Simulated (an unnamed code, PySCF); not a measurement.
### Question
A design asks for highest occupied level -11 to -8.4 eV (CAM-B3LYP/def2-TZVPD, PySCF); atomisation energy De 620 to 840 kJ/mol (CCSD(T)/CBS(def2-TZVPPD,def2-QZVPPD), the unnamed code); dipole moment 3.6 to 5.6 D (CAM-B3LYP/def2-TZVPD, PySCF). Which of the computed substances qualify?

### Answer
One answer among several that fit: 

| substance | highest occupied level | atomisation energy De | dipole moment | conditions |
|---|---|---|---|---|
| Cl2Pb (SMILES [Cl][Pb][Cl]) | -9.52 eV | 749.5 kJ/mol | 4.80 D | gas phase, geometry B3LYP-D3(BJ)/def2-TZVP; geometry B3LYP-D3(BJ)/def2-TZVP (unnamed code). Frozen core, no spin-orbit coupling |

Stability and synthesis are not judged here.
